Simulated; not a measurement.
**Is this Hf2TaN4 stable against decomposition?**

Computed with an electronic-structure code, DFT PBE, scalar-relativistic, plane waves, PAW. All cells share a 420 eV cutoff and Γ-centred k meshes spaced about 0.3 Å⁻¹ or finer (0.25 for metals, 2π included). No spin polarisation.

Formation energies are uncorrected and refer to the elements' standard structures at the same level (N₂ as a molecule).

All energies are static (0 K, no zero-point motion). The k mesh leaves some 4 meV/atom of noise in the energy of each metallic cell. These runs have no spin–orbit coupling, which can matter for Hf and Ta. A magnetic state wasn't ruled out in cells without spin, among them Hf2TaN4 C2/m.

The competitors are the elements and 15 reference phases of this chemical system (from databases or known types, among them Hf2N, Hf3N2, Hf3N4, Hf3Ta, Hf4N3, HfN, HfTa, HfTaN2), relaxed at the same level; other known phases may be missing.

The candidate was reached from: MgV2O4 type (P-1), changed on relaxing.

```cif
data_structure
_symmetry_space_group_name_H-M 'C2/m'
_symmetry_Int_Tables_number 12
_cell_length_a 10.2751
_cell_length_b 3.1650
_cell_length_c 5.6299
_cell_angle_alpha 90.000
_cell_angle_beta 105.986
_cell_angle_gamma 90.000
_cell_volume 176.01
loop_
_atom_site_label
_atom_site_type_symbol
_atom_site_symmetry_multiplicity
_atom_site_Wyckoff_symbol
_atom_site_fract_x
_atom_site_fract_y
_atom_site_fract_z
_atom_site_occupancy
Hf1 Hf 4 i 0.72089 0.50000 0.22693 1
Ta1 Ta 2 c 0.00000 0.00000 0.50000 1
N1 N 4 i 0.64386 0.50000 0.83830 1
N2 N 4 i 0.61946 0.00000 0.38802 1
```

Question: Where does it stand against these competitors?

Answer: Too close to call. Its formation energy is -1.422 eV/atom. The lowest competing mixture at this composition is this:

| phase | space group | source | share of atoms | ΔE_f (eV/atom) |
| --- | --- | --- | --- | --- |
| Hf3N4 | Pnma (No. 62) | Materials Project | 0.6667 | -1.581 |
| TaN | P-62m (No. 189) | Materials Project | 0.1429 | -1.164 |
| Ta3N5 | Cmcm (No. 63) | COD | 0.1905 | -1.039 |

The mixture lies at -1.418 eV/atom, and the candidate lies level with it within the noise. The candidate matches no cell in the subsets of the Crystallography Open Database and the Materials Project at hand.
